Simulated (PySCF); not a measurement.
**F4Nb+ (SMILES [F][Nb+]([F])([F])[F]): properties at several levels of theory**

**Molecular properties.** Highest occupied level: -21.81 eV (M06-2X/def2-TZVPD, PySCF) [1]. Highest occupied level: -17.60 eV (PBE/def2-TZVPD, PySCF) [2]. Highest occupied level: -22.18 eV (ωB97X/def2-TZVPD, PySCF) [2]. Mean static polarisability: 31.8 bohr³ (M06-2X/def2-TZVPD, PySCF) [1]. Mean static polarisability: 34.2 bohr³ (PBE/def2-TZVPD, PySCF) [2]. Mean static polarisability: 32.3 bohr³ (ωB97X/def2-TZVPD, PySCF) [2]. Orbital gap: 12.65 eV (M06-2X/def2-TZVPD, PySCF) [1]. Orbital gap: 6.94 eV (PBE/def2-TZVPD, PySCF) [2]. Orbital gap: 14.59 eV (ωB97X/def2-TZVPD, PySCF) [2].

[1] gas phase, geometry B3LYP-D3(BJ)/def2-SVP. [2] gas phase, geometry PBE0-D3(BJ)/def2-SVP.

Read each number with its level of theory.
